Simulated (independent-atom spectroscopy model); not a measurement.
Calculated: angle-resolved photoelectron peak ratio of a uniform film on a substrate, with effective attenuation lengths from TPP-2M inelastic mean free paths (nominal band gaps) corrected for elastic scattering by the single-scattering albedo, Dirac-Hartree-Slater cross sections, magic-angle geometry in the dipole approximation. Angles are from the surface normal. Film Si₃N₄ (3.06 g/cm³) on SiC (3.21 g/cm³), photon energy 1486.7 eV, peaks N 1s (film) and C 1s (substrate).

Attenuation lengths: 2.29 nm for the film peak in the film, 2.50 nm for the substrate peak in the film and 2.32 nm in the substrate.

Task: The model is R = R∞·[1 − exp(−d/(L_f cos θ))]/exp(−d/(L_s cos θ)), with L_f and L_s the lengths of the film and substrate peaks in the film, and R∞ = 1.949 the ratio of the two bulk signals. How thick is the film?

```
emission angle (°)  film/substrate ratio
                 0                  1.71
                10                  1.74
                20                  1.85
                30                  2.07
                40                  2.45
                45                  2.75
                50                  3.17
                55                  3.78
```

Result: d = 1.5 nm. At normal emission 1 − exp(−d/L_f) = 0.481 and exp(−d/L_s) = 0.549, which gives R ≈ 1.71.
